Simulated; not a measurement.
SiO$_{2}$:
```
CELL_PARAMETERS angstrom
      0.00000     3.73036     3.73036
      3.73036     0.00000     3.73036
      3.73036     3.73036     0.00000
ATOMIC_POSITIONS crystal
  Si 0.75000 0.75000 0.75000
  Si 0.50000 0.50000 0.50000
  O  0.62500 0.62500 0.12500
  O  0.62500 0.12500 0.62500
  O  0.62500 0.62500 0.62500
  O  0.12500 0.62500 0.62500
```

Relaxed with PBE.

Task: Give the Bader charges and basin volumes of the independent atoms, the unnamed program at the PBE level (PAW).

Result: 

| atom | Bader charge (e) | Bader volume (Å³) |
|---|---|---|
| Si1 | +3.32 | 2.9 |
| O3 | -1.66 | 19.0 |

Space group Fd-3m. This is a known high-temperature phase of the composition, computed here at zero pressure and temperature. The cell was relaxed with PBE under the symmetry of its start. At this level the phase is dynamically unstable (imaginary phonons).

Potentials: the later of the program's two PAW sets.
